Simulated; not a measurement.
**Exchange couplings of MnCo (Pm-3m)**

```
Mn Co
1.0
     2.85360    0.00000    0.00000
     0.00000    2.85360    0.00000
     0.00000    0.00000    5.70720
Mn Co
2 2
Direct
  0.00000 0.00000 0.00000
  0.00000 0.00000 0.50000
  0.50000 0.50000 0.25000
  0.50000 0.50000 0.75000
```

The geometry is a structure from the Materials Project, repeated to hold the magnetic orders, held fixed and not relaxed.

Settings: PBE, 11×11×6 k mesh, Fermi–Dirac smearing of 0.1 eV. PAW means the program on its default frozen-core files. Site moments are integrated in spheres about the atoms. Start moments (μB): Mn1 2.8, Mn2 -2.8, Co3 1.1, Co4 -1.1.

Site moments (μB): Mn1 2.79, Mn2 -2.79, Co3 1.15, Co4 -1.15. Cell moment 0.00 μB.

Couplings come from the force theorem (directions of the magnetic atoms constrained, all else relaxed) on a 11×11×6 mesh, with E = −Σ J e_i·e_j over ordered pairs of unit vectors, so positive J favours parallel moments.

| pair | count | J PAW (meV) |
| --- | --- | --- |
| Mn1–Co at 2.47 Å, set 1 | 4 | +24.48 |
| Mn1–Co at 2.47 Å, set 2 | 4 | +17.69 |
| Co3–Mn at 2.47 Å, set 1 | 4 | +24.48 |
| Co3–Mn at 2.47 Å, set 2 | 4 | +17.69 |
| Mn1–Mn at 2.85 Å, set 1 | 4 | -3.57 |
| Mn1–Mn at 2.85 Å, set 2 | 2 | -2.37 |
| Co3–Co at 2.85 Å, set 1 | 4 | +4.13 |
| Co3–Co at 2.85 Å, set 2 | 2 | +4.81 |
| Mn1–Mn at 4.04 Å, set 1 | 4 | +0.31 |
| Mn1–Mn at 4.04 Å, set 2 | 8 | -0.20 |
| Co3–Co at 4.04 Å, set 1 | 4 | +0.37 |
| Co3–Co at 4.04 Å, set 2 | 8 | +0.06 |
| Mn1–Co at 4.73 Å, set 1 | 8 | -0.22 |
| Mn1–Co at 4.73 Å, set 2 | 4 | +0.19 |
| Mn1–Co at 4.73 Å, set 3 | 8 | +0.66 |
| Mn1–Co at 4.73 Å, set 4 | 4 | +0.56 |
| Co3–Mn at 4.73 Å, set 1 | 8 | -0.22 |
| Co3–Mn at 4.73 Å, set 2 | 4 | +0.19 |
| Co3–Mn at 4.73 Å, set 3 | 8 | +0.66 |
| Co3–Mn at 4.73 Å, set 4 | 4 | +0.56 |

Pairs at one distance with different couplings are listed as sets.

The program reports that this state isn't the lowest of its own couplings.

The couplings come from one mesh, and their convergence in k wasn't tested.

They shouldn't be read as transferable Heisenberg parameters: they are taken about a state that they themselves reject, with itinerant moments.

The runs typed with the search for lower states off end where their start leads. The magnetic state is the one that this cell and start allow. It needn't be the compound's measured order, which may need a larger cell or be absent.

The run behind this (4 atoms in its input) took 13 min of wall time on 2 threads of Arm Neoverse V2, with a peak memory of 1.2 GiB. Launch command: `dft run input.yaml --threads 2 --pin off --max-ram 6144MiB --backend cpu --events-out ev --progress --plain --runs-dir out`. The host was shared with other jobs. The program was a development build.
